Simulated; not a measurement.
Te2Ru:
Space group Pnnm (No. 58); a = 5.347 Å, b = 6.467 Å, c = 4.068 Å, α = 90.00°, β = 90.00°, γ = 90.00°

```json
[
 {"atom": "Ru", "site": "2a", "symmetry": "..2/m", "x": "0.0000", "y": "0.0000", "z": "0.0000"},
 {"atom": "Te", "site": "4g", "symmetry": "..m", "x": "0.2216", "y": "0.3665", "z": "0.0000"}
]
```

Relaxed with the unnamed program at the PBE level (PAW). Indices refer to the conventional cell of Pnnm, a = 5.347 Å, b = 6.467 Å, c = 4.068 Å, α = 90.00°, β = 90.00°, γ = 90.00°.

Problem. Simulate the powder diffraction pattern (Cu Kα1, λ = 1.54056 Å; lines above 1 %) up to 2θ = 90°.

Solution. Simulated powder pattern, Cu Kα1, λ = 1.54056 Å (kinematic, ideal powder, no thermal factors, no anomalous dispersion; the 30 strongest lines at most, above 1 %, up to 2θ = 90°):

```tsv
2θ (°)	d (Å)	I/Imax (%)	hkl
21.55	4.121	22	(110)
25.85	3.443	8.9	(011)
27.53	3.237	45	(101)
27.56	3.233	6.3	(020)
30.86	2.895	100	(111)
32.33	2.767	79	(120)
33.49	2.674	9.9	(200)
39.35	2.288	15	(121)
42.79	2.112	82	(211)
43.90	2.060	9.4	(220)
44.51	2.034	34	(002)
45.32	1.999	10	(130)
47.71	1.905	41	(031)
50.85	1.794	15	(131)
53.26	1.718	11	(310)
56.07	1.639	32	(122)
58.24	1.583	12	(311)
59.14	1.561	10	(320)
65.40	1.426	6.5	(132)
67.67	1.383	17	(240)
71.87	1.313	9.0	(312)
73.46	1.288	8.0	(113)
76.93	1.238	9.7	(322)
79.78	1.201	8.8	(151)
80.78	1.189	13	(213)
84.22	1.149	8.8	(341)
84.31	1.148	7.9	(033)
84.66	1.144	18	(242)
87.18	1.117	6.7	(402)
89.49	1.094	9.8	(431)
```

The workflow started from an entry of the Crystallography Open Database (COD), which files this formula under 2 space groups. Whether it is the stable phase at ambient conditions was not checked. Symmetry was held in the PBE relaxation; its stability against distortions is not shown here. No spin polarisation was allowed. Scalar-relativistic: spin–orbit coupling is off unless named, which matters more the heavier the elements.

Potentials: the later of the program's two PAW sets.
